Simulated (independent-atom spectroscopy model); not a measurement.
Simulated ion backscattering from a thin film (Rutherford cross sections with L'Ecuyer screening, mean atomic weights, no energy loss or resonances); ideal resolution, and atoms about as light as the ion give no peak. Conditions: 1.5 MeV ⁴He ions, scattering angle 160°.

Q: Which composition gives this spectrum?

| energy (keV) | relative intensity |
| --- | --- |
| 787 | 0.72 |
| 1353 | 100.0 |

In this model the signal per atom, relative to the largest, is 0.0361 for the peak at 787, 1.00 for the peak at 1353.

A. Sm₅Mg
B. SmMg₅
C. SmMg₃
D. Sm₃Mg

A: A. Assignments: 787 Mg, 1353 Sm. Intensity over signal per atom gives Mg 0.72/0.0361 ≈ 20, Sm 100.0/1.00 ≈ 100, in the ratio 1 : 5.
